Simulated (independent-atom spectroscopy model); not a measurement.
# X-ray reflectivity of Nb / NiO / MgO

Simulated: specular X-ray reflectivity by Parratt recursion with Névot-Croce roughness and Henke factors; no beam divergence or background; θ is the grazing angle of incidence, not 2θ. Photon energy 8047.8 eV; layers from the top.

| layer | density (g/cm³) | thickness (nm) | roughness of its top (nm) |
| --- | --- | --- | --- |
| Nb | 7.7 | 4.22 | 0.99 |
| NiO | 5.77 | 3.29 | 0.47 |
| MgO | 3.58 | substrate | 0.36 |

| θ (°) | log₁₀ R |
| --- | --- |
| 0.1 | -0.02 |
| 0.15 | -0.02 |
| 0.2 | -0.04 |
| 0.25 | -0.05 |
| 0.3 | -0.26 |
| 0.35 | -0.49 |
| 0.4 | -0.73 |
| 0.45 | -0.99 |
| 0.5 | -1.27 |
| 0.55 | -1.58 |
| 0.6 | -1.89 |
| 0.65 | -2.19 |
| 0.7 | -2.44 |
| 0.75 | -2.62 |
| 0.8 | -2.74 |
| 0.85 | -2.86 |
| 0.9 | -3.00 |
| 0.95 | -3.19 |
| 1 | -3.43 |
| 1.05 | -3.76 |
| 1.1 | -4.22 |
| 1.15 | -4.92 |
| 1.2 | -5.19 |
| 1.25 | -4.67 |
| 1.3 | -4.39 |
| 1.35 | -4.27 |
| 1.4 | -4.23 |
| 1.45 | -4.27 |
| 1.5 | -4.35 |
| 1.55 | -4.48 |
| 1.6 | -4.65 |
| 1.65 | -4.86 |
| 1.7 | -5.13 |
| 1.75 | -5.45 |
| 1.8 | -5.84 |
| 1.85 | -6.32 |
| 1.9 | -6.84 |
| 1.95 | -7.03 |
| 2 | -6.85 |
| 2.05 | -6.67 |
| 2.1 | -6.54 |
| 2.15 | -6.42 |
| 2.2 | -6.32 |
| 2.25 | -6.24 |
| 2.3 | -6.17 |
| 2.35 | -6.13 |
| 2.4 | -6.11 |
| 2.45 | -6.11 |
| 2.5 | -6.12 |
| 2.55 | -6.15 |

The reflectivity stays below one half from 0.35° on. Away from its ends the grid shows 2 minima deeper than 0.02 in log₁₀ R, and log₁₀ R is -6.2 at 2.55°.
